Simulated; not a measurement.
## EuF2: input and output

input.yaml

```yaml
crystal:
  lattice:
    - [0.0, 2.91128354, 2.91128354]
    - [2.91128354, 0.0, 2.91128354]
    - [2.91128354, 2.91128354, 0.0]
  atoms:
    - { symbol: Eu, position: [0.0, 0.0, 0.0], spin: 7.0 }
    - { symbol: F, position: [0.25, 0.25, 0.25] }
    - { symbol: F, position: [0.75, 0.75, 0.75] }
kpoints:
  mp_grid: { grid: [7, 7, 7], shift: [0, 0, 0] }
  band_path:
    path:
      - [0.0, 0.0, 0.0]
      - [0.5, 0.0, 0.5]
      - [0.625, 0.25, 0.625]
      - [0.375, 0.375, 0.75]
      - [0.0, 0.0, 0.0]
      - [0.5, 0.5, 0.5]
      - [0.5, 0.25, 0.75]
      - [0.5, 0.0, 0.5]
    npoints: 8
magnetization:
  spin_polarized: true
scf:
  occupations: { method: fermi_dirac }
  lower_state_search: "off"
  max_iter: 200
hamiltonian:
  pseudopotentials: { kind: paw }
  xc: r2scan
basis:
  ecutwfc: 500
  fft_grid_basis: typed
output:
  forces: true
  stress: true
  eigenvalues: true
  bader: true
  populations: true
  elf: true
  write_potential: true
  volumetric_format: npy
  dos:
    e_range: [-12, 8]
    de: 0.05
    projected: { site_lists: { Eu: [Eu], F: [F] } }
checkpoint:
  read: saved_state
```

The saved state is an earlier solution for the same cell, perhaps on another mesh. Magnetic state (reached from a saved solution, and it need not be the lowest): Eu1 up.

Excerpt of what it printed:

```
SCF iter   1: F=-10406.2057 eV  Δρ=2.43e-3  dr2=3.72e-4  dr2_τ=2.18e-3  dr2_m=7.20e-4  M=6.998 μB ∫|m|=7.058 μB
SCF iter   2: F=-10406.2065 eV  Δρ=1.88e-3  dr2=1.51e-4  dr2_τ=1.63e-4  dr2_m=4.31e-4  M=6.998 μB ∫|m|=7.060 μB  κ⁻¹=1.0e0(r=1)
SCF iter   3: F=-10406.2066 eV  Δρ=1.27e-3  dr2=5.77e-5  dr2_τ=7.50e-5  dr2_m=2.07e-4  M=6.998 μB ∫|m|=7.061 μB  κ⁻¹=2.0e-1(r=2)
SCF iter   4: F=-10406.2067 eV  Δρ=5.55e-4  dr2=7.15e-6  dr2_τ=2.09e-5  dr2_m=9.47e-5  M=6.998 μB ∫|m|=7.061 μB
SCF iter   5: F=-10406.2067 eV  Δρ=1.56e-4  dr2=1.95e-6  dr2_τ=1.87e-6  dr2_m=2.62e-6  M=6.998 μB ∫|m|=7.061 μB  κ⁻¹=1.0e0(r=1)
SCF iter   6: F=-10406.2067 eV  Δρ=6.94e-5  dr2=7.79e-7  dr2_τ=6.33e-7  dr2_m=4.29e-8  M=6.998 μB ∫|m|=7.062 μB  κ⁻¹=7.3e-3(r=2)
SCF iter   7: F=-10406.2067 eV  Δρ=4.30e-5  dr2=3.08e-7  dr2_τ=2.13e-7  dr2_m=2.57e-8  M=6.998 μB ∫|m|=7.062 μB  κ⁻¹=2.4e-3(r=3)
SCF iter   8: F=-10406.2067 eV  Δρ=9.44e-6  dr2=2.16e-8  dr2_τ=1.30e-8  dr2_m=8.63e-10  M=6.998 μB ∫|m|=7.062 μB
Magnetization: 6.9983 μB (18.9992 up, 12.0008 down)
Absolute magnetization: 7.0616 μB (∫|ρ↑−ρ↓|, with the PAW one-centre terms)
Spin contamination: 0.0088 ħ² per cell (⟨S²⟩ above its minimum at these occupations)
Per-site moments (μB) at R_I (Å): [(6.7795, 1.0400), (-0.0060, 1.0400), (-0.0060, 1.0400)]
Free energy (F): -10406.2067 eV
Harris-Foulkes:  -10406.2067 eV  (|F-HF|=1.63e-7)
Internal energy: -10406.1962 eV  (E = F + TS)
E sigma→0 (E₀):  -10406.2015 eV
Entropy (-TS):   -0.0105 eV (-3.504 meV/atom)
Fermi energy:    11.7368 eV
--- Per-component energies (eV) ---
  E_band       = -58.9402
  E_kinetic    = 766.0573
  E_local      = -3050.6877  (includes V_loc(G=0)·N_el)
  E_nonlocal   = 628.8724
  E_hartree    = 1195.9803
  E_xc         = -329.4469
  E_vxc        = -457.8788  (∫ρ·V_xc dr)
  E_paw        = -6819.0843  (= ΣΔE_a)
  E_vpaw       = -367.4650  (= ΣTr[D̂ρ^β])
  E_aug_tail   = 0.0022  (compensation charges beyond the density's cutoff)
  E_vtau       = 30.1980  (kinetic-family band-sum trace: ∫τ·v_τ [+ j·A + Jᵃ·Aᵃ] dr)
  E_ewald      = -2798.1076
  E_core_change = 0.2180  (= ΣΔE_core)
  E_smearing   = -0.0105  (= −TS)
--- Forces (eV/Å), atoms counted from 1 ---
  atom   1  Eu     0.0000     0.0000     0.0000
  atom   2  F      0.0000     0.0000     0.0000
  atom   3  F      0.0000     0.0000     0.0000
--- Stress (GPa, compression-positive) ---
       -0.5753       0.0000       0.0000
        0.0000      -0.5753       0.0000
        0.0000       0.0000      -0.5753
  P = ⅓ Tr σ = -0.5753 GPa (-5.753 kbar)
--- Löwdin populations: 3 sites ---
  site symbol       q [e]    m [muB]
     0     Eu     16.0825     6.9980
     1      F      7.4352    -0.0042
     2      F      7.4352    -0.0042
  spilling = 0.0015 (of n_electrons = 31.0000)
--- Bader charges: 3 sites ---
  site symbol  charge [e]  shift [e]    m [muB]
     0     Eu      1.7105     0.0000     6.9501
     1      F     -0.8553     0.0000     0.0241
     2      F     -0.8553     0.0000     0.0241
```

Origin: a known structure type with other elements, at an estimated volume, so it need not be a known compound. Caveats: f shells without a U or exact exchange are poorly placed.

The run behind this (3 atoms in its input) took 29 s of wall time on one thread (processor not recorded). The program was a development build.
